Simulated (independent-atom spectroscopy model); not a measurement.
# Ion backscattering of SrMnFeBiO₆

Material: SrMnFeBiO₆, density 7.259 g/cm³ (from a DFT-relaxed cell). Simulated ion backscattering from a thin film (Rutherford cross sections with L'Ecuyer screening, mean atomic weights, no energy loss or resonances); ideal resolution, and atoms about as light as the ion give no peak.

Conditions: 1 MeV ⁴He ions, scattering angle 165°.

```
energy (keV)  assignment  relative intensity  kinematic factor  cross section (b/sr)
         366           O                 5.1            0.3659                 0.302
         751          Mn                 9.3            0.7505                  3.29
         754          Fe                10.0            0.7540                  3.56
         835          Sr                21.4            0.8355                  7.61
         927          Bi               100.0            0.9275                  35.6
```
